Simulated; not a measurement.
This cell of TiPbO3 (cubic perovskite) is off equilibrium:

```
CELL_PARAMETERS angstrom
      3.93551     0.00000     0.00000
      0.00000     3.93551     0.00000
      0.00000     0.00000     3.93551
ATOMIC_POSITIONS crystal
  Pb 0.00000 0.00000 0.00000
  Ti 0.50000 0.50000 0.50000
  O  0.00000 0.50000 0.50000
  O  0.50000 0.50000 0.00000
  O  0.53811 0.00000 0.53811
```

These are r2SCAN (plane waves to 500 eV, PAW, scalar-relativistic) values and carry that method's errors. k mesh 7×7×7 (Γ-centred), Fermi-Dirac smearing 0.05 eV. E stands for the smeared free energy. Stress and pressure are positive under compression. Spin-orbit coupling is left out, though Pb is heavy. The PAW data are the program's earlier set. This is a high-temperature form of TiPbO3. TiPbO3 is run without spin polarisation. TiPbO3 was relaxed with its symmetry unable to fall.

Question: Predict the force on every atom, in eV/Å.

Answer: 
```json
[
 {"atom": "Pb1", "Fx": "-0.170", "Fy": "0.000", "Fz": "-0.170"},
 {"atom": "Ti2", "Fx": "0.012", "Fy": "0.000", "Fz": "0.012"},
 {"atom": "O3", "Fx": "0.732", "Fy": "0.000", "Fz": "-0.007"},
 {"atom": "O4", "Fx": "-0.007", "Fy": "0.000", "Fz": "0.732"},
 {"atom": "O5", "Fx": "-0.567", "Fy": "0.000", "Fz": "-0.567"}
]
```

Question: In it atom 5 sits (0.150, 0.000, 0.150) Å away from its relaxed site. What is its energy relative to the relaxed cell?

Answer: 82 meV/cell.

(A displaced cell: forces are minus the slopes of the energy, force constants its curvatures, and phonons follow from these.)
